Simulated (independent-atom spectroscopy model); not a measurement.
Simulated: angle-resolved photoelectron peak ratio of a uniform film on a substrate, with effective attenuation lengths from TPP-2M inelastic mean free paths (nominal band gaps) corrected for elastic scattering by the single-scattering albedo, Dirac-Hartree-Slater cross sections, magic-angle geometry in the dipole approximation. Angles are from the surface normal. Film Si₃N₄ (2.92 g/cm³) on SiO₂ (2.2 g/cm³), photon energy 5414.7 eV, peaks N 1s (film) and O 1s (substrate).

Attenuation lengths: 8.69 nm for the film peak in the film, 8.49 nm for the substrate peak in the film and 10.6 nm in the substrate.

Q: The model is R = R∞·[1 − exp(−d/(L_f cos θ))]/exp(−d/(L_s cos θ)), with L_f and L_s the lengths of the film and substrate peaks in the film, and R∞ = 0.5340 the ratio of the two bulk signals. How thick is the film?

```
emission angle (°)  film/substrate ratio
                 0                0.0625
                10                0.0635
                20                0.0668
                30                0.0729
                40                0.0831
                45                0.0906
                50                 0.101
                55                 0.114
```

A: d = 0.96 nm. At normal emission 1 − exp(−d/L_f) = 0.105 and exp(−d/L_s) = 0.893, which gives R ≈ 0.0625.
